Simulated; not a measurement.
input.yaml

```yaml
crystal:
  lattice:
    - [0.0, 3.2203788357, 3.2203788357]
    - [3.2203788357, 0.0, 3.2203788357]
    - [3.2203788357, 3.2203788357, 0.0]
  atoms:
    - { symbol: Sb, position: [0.5, 0.5, 0.5] }
    - { symbol: Pd, position: [0.75, 0.75, 0.75] }
    - { symbol: Pd, position: [0.25, 0.25, 0.25] }
    - { symbol: Pd, position: [0.0, 0.0, 0.0] }
basis:
  ecutwfc: 420
kpoints:
  mp_grid: { grid: [12, 12, 12] }
  band_path:
    path:
      - [[0.0, 0.0, 0.0], [0.5, 0.0, 0.5], [0.625, 0.25, 0.625]]
      - [[0.375, 0.375, 0.75], [0.0, 0.0, 0.0], [0.5, 0.5, 0.5], [0.5, 0.25, 0.75], [0.5, 0.0, 0.5]]
    npoints: 14
hamiltonian:
  xc: lda
scf:
  occupations: { method: gaussian, width: 0.1 }
  n_extra_bands: 10
output:
  forces: true
  stress: true
  eigenvalues: true
  populations: true
  dos: { projected: true, de: 0.02, nscf_kmesh: { grid: [18, 18, 18] } }
  bader: true
```

Launched with
```bash
dft run input.yaml --threads 1 --pin off --max-ram 2560MiB --backend cpu --events-out ev --progress --plain --runs-dir out
```

Computed with DFT LDA, scalar-relativistic, plane waves, PAW.

Abridged output:

```
scf.n_extra_bands = 10 over 35 filled bands (N_el = 69.0): the run solves 45 bands
Pseudopotentials: kind: paw
Pseudopotential: Sb, paw, valence charge 15, recommended cutoff 420 eV (normal)
Pseudopotential: Pd, paw, valence charge 18, recommended cutoff 420 eV (normal)
Functional definition: SPW92
Crystal: 4 atoms, lattice volume = 66.796 Å³
Basis set: ecut = 420 eV, 1291 PW (Γ)
Bands: 45, of which v1, the nominal top of the filled ones, is band 35 counted from 1 (34 counted from 0)
Symmetry: 48 space group operations
Space group: Fm-3m (ITA 225), of the structure as read, at distance tolerance 4.1e-5 Å
k-points: 72 of 1728
Initial density: superposition of atomic densities (neutral atoms: chi_scale 0, normalization atom), corrected by the library's trained network
Initial wavefunctions: pseudopotential atomic-orbital guess
Functional: x = slater, c = lda
SCF iter   1: F=—  HF=-26870.915833 eV  |F-HF|=—  |Δ(HF+E_count)|=         —  Δρ=1.49e-2  dr2=1.41e-1  ethr=1.77e-3  ⟨swp⟩=6.4  Hψ=13077  notcnv=0  defer=58
SCF iter   2: F=—  HF=-26870.889394 eV  |F-HF|=—  |Δ(HF+E_count)|=   2.64e-2  Δρ=6.36e-3  dr2=2.69e-2  ethr=2.05e-4  ⟨swp⟩=1.5  Hψ=3871  notcnv=0  defer=125
SCF iter   3: F=—  HF=-26870.883257 eV  |F-HF|=—  |Δ(HF+E_count)|=   6.14e-3  Δρ=1.08e-3  dr2=9.46e-4  ethr=3.90e-5  ⟨swp⟩=2.1  Hψ=3719  notcnv=0  defer=125
SCF iter   4: F=—  HF=-26870.883031 eV  |F-HF|=—  |Δ(HF+E_count)|=   2.26e-4  Δρ=2.04e-4  dr2=4.95e-5  ethr=1.37e-6  ⟨swp⟩=2.2  Hψ=3998  notcnv=0  defer=125
SCF iter   5: F=—  HF=-26870.883016 eV  |F-HF|=—  |Δ(HF+E_count)|=   1.53e-5  Δρ=5.34e-5  dr2=2.90e-6  ethr=7.17e-8  ⟨swp⟩=2.0  Hψ=3686  notcnv=0  defer=125
SCF iter   6: F=—  HF=-26870.883015 eV  |F-HF|=—  |Δ(HF+E_count)|=   7.95e-7  Δρ=1.52e-5  dr2=1.40e-7  ethr=4.21e-9  ⟨swp⟩=2.0  Hψ=4602  notcnv=0  defer=125
SCF iter   7: F=-26870.883015 eV  HF=-26870.883015 eV  |F-HF|=2.69e-9  |Δ(HF+E_count)|=   4.91e-8  Δρ=3.09e-6  dr2=5.61e-9  ethr=1.45e-10  ⟨swp⟩=8.8  Hψ=14456  notcnv=0
SCF 1 converged in 7 iterations: F = -26870.883015 eV  dr2 = 5.61e-9
SCF converged after 7 iterations
Free energy (F): -26870.883015 eV
Harris-Foulkes:  -26870.883015 eV  (|F-HF|=2.69e-9)
Internal energy: -26870.868241 eV  (E = F + TS)
E sigma→0 (E₀):  -26870.875628 eV
Entropy (-TS):   -0.014774 eV (-3.694 meV/atom)
Fermi energy:    17.890057 eV
--- Per-component energies (eV) ---
  E_band       = -575.335234
  E_kinetic    = 1752.687373
  E_local      = -6888.790076  (includes V_loc(G=0)·N_el)
  E_nonlocal   = 1040.016727
  E_hartree    = 2875.744981
  E_xc         = -640.953502
  E_vxc        = -731.578174  (∫ρ·V_xc dr)
  E_paw        = -15300.173062  (= ΣΔE_a)
  E_vpaw       = -1499.159962  (= ΣTr[D̂ρ^β])
  E_aug_tail   = 0.000619  (compensation charges beyond the density's cutoff)
  E_ewald      = -9712.002324
  E_core_change = 2.601025  (= ΣΔE_core)
  E_smearing   = -0.014774  (= −TS)
--- Forces (eV/Å), atoms counted from 1 ---
  atom   1  Sb     0.00000000     0.00000000     0.00000000
  atom   2  Pd     0.00000000     0.00000000     0.00000000
  atom   3  Pd     0.00000000     0.00000000     0.00000000
  atom   4  Pd     0.00000000     0.00000000     0.00000000
--- Stress (GPa, compression-positive) ---
      -11.460992       0.000000       0.000000
        0.000000     -11.460992       0.000000
        0.000000       0.000000     -11.460992
  P = ⅓ Tr σ = -11.4610 GPa (-114.610 kbar)
--- Band table (eV; the first three rows and the last of 72) ---
  k-point 0: bands = ["-66.2939", "-66.2872", "-65.7874", "-32.1176", "-32.1176", "-32.1176", "-32.0963", "-32.0963", "-32.0963", "-31.5916", "-31.5916", "-31.5916", "-11.3951", "-11.3951", "-11.3951", "-11.3768", "-11.3768", "6.4174", "12.8550", "12.8550", "12.8550", "13.3493", "13.3493", "14.6522", "14.6522", "14.6522", "16.2747", "16.2747", "16.2747", "16.5615", "16.5615", "16.7042", "16.7042", "17.6479", "20.2374", "20.2374", "20.2374", "23.3094", "23.3094", "23.3094", "24.1236", "25.2392", "25.2392", "25.2392", "29.7870"]
  k-point 1: bands = ["-66.2938", "-66.2873", "-65.7874", "-32.1187", "-32.1175", "-32.1175", "-32.0966", "-32.0966", "-32.0950", "-31.5920", "-31.5914", "-31.5914", "-11.3953", "-11.3951", "-11.3951", "-11.3768", "-11.3768", "6.4768", "12.7658", "12.8248", "12.8248", "13.4403", "13.4403", "14.6387", "14.6387", "14.6752", "16.0721", "16.1587", "16.1587", "16.6138", "16.6138", "16.6900", "16.6900", "17.7460", "20.2418", "20.2418", "20.3213", "22.5525", "23.2470", "23.2470", "24.4875", "25.3212", "25.3212", "25.8137", "29.9671"]
  k-point 2: bands = ["-66.2934", "-66.2876", "-65.7876", "-32.1203", "-32.1173", "-32.1173", "-32.0975", "-32.0975", "-32.0928", "-31.5927", "-31.5907", "-31.5907", "-11.3957", "-11.3950", "-11.3950", "-11.3765", "-11.3765", "6.6465", "12.5525", "12.7873", "12.7873", "13.6468", "13.6468", "14.6056", "14.6056", "14.6622", "15.6352", "15.9255", "15.9255", "16.6312", "16.6312", "16.6899", "16.6899", "18.0252", "20.1389", "20.2522", "20.2522", "21.9977", "23.0631", "23.0631", "24.6547", "25.6003", "25.6003", "27.1516", "30.4579"]
  k-point 71: bands = ["-66.2901", "-66.2901", "-65.7884", "-32.1409", "-32.1223", "-32.1113", "-32.1113", "-32.0813", "-32.0810", "-31.5930", "-31.5930", "-31.5841", "-11.3968", "-11.3968", "-11.3943", "-11.3764", "-11.3750", "7.7277", "12.3975", "12.3975", "13.5235", "13.7741", "14.3051", "14.4216", "14.4216", "14.7829", "14.7829", "15.4407", "15.4648", "16.2197", "16.4864", "16.4864", "16.4953", "16.9958", "16.9958", "17.1758", "22.4176", "23.2431", "24.0070", "24.0070", "27.7635", "27.7635", "29.1573", "29.3099", "30.2162"]
--- Löwdin populations: 4 sites ---
  site symbol q [e]
     0     Sb     15.9589
     1     Pd     17.4190
     2     Pd     17.4190
     3     Pd     17.4748
  spilling = 0.010557 (of n_electrons = 69.000000)
--- Bader charges: 4 sites ---
  site symbol charge [e]  shift [e]
     0     Sb      0.6263     0.0000
     1     Pd     -0.2355     0.0000
     2     Pd     -0.2355     0.0000
     3     Pd     -0.1554     0.0000
  estimated error of the sums over rays = 6.5e-4 e
```

Self-consistency was reached.

Time: 61 s on 1 thread of Arm Neoverse V1 (shared host), peak memory 0.56 GiB.

Spin-orbit coupling is left out, which matters for the bands of heavy elements.